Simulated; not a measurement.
Relaxed candidate structures of FeNi$_{3}$:

A. Pmmm (No. 47), oP4; a = 2.4967 Å, b = 3.5451 Å, c = 5.0199 Å, α = 90.00°, β = 90.00°, γ = 90.00°; Ni 1a (0.000, 0.000, 0.000); Ni 2t (0.500, 0.500, 0.247); Fe 1c (0.000, 0.000, 0.500); ferromagnetic

B. Pm-3m (No. 221), cP4, Cu3Au type; a = b = c = 3.544 Å, α = β = γ = 90.00°; Ni 3d (0.000, 0.000, 0.500); Fe 1b (0.500, 0.500, 0.500); ferromagnetic

Question: Put the candidates in order of energy per atom, lowest first, for PBE (plane waves to 420 eV, PAW, scalar-relativistic).

Answer: B (reference, the lowest of the structures calculated here), A (+0.04 eV/atom)

Each run could gain symmetry but not lose that of its start, so entries can be saddle points. From databases, or of a type measured for this composition: Pm-3m, cP4, Cu3Au type, ferromagnetic; the others are generated cells (placed on structure types, drawn at random, substituted or restacked) that were not matched to a known phase here. Each structure is listed in the lowest spin state found for it. Static energies at zero pressure. Spin states reached: ferromagnetic; spin orders were not searched systematically.
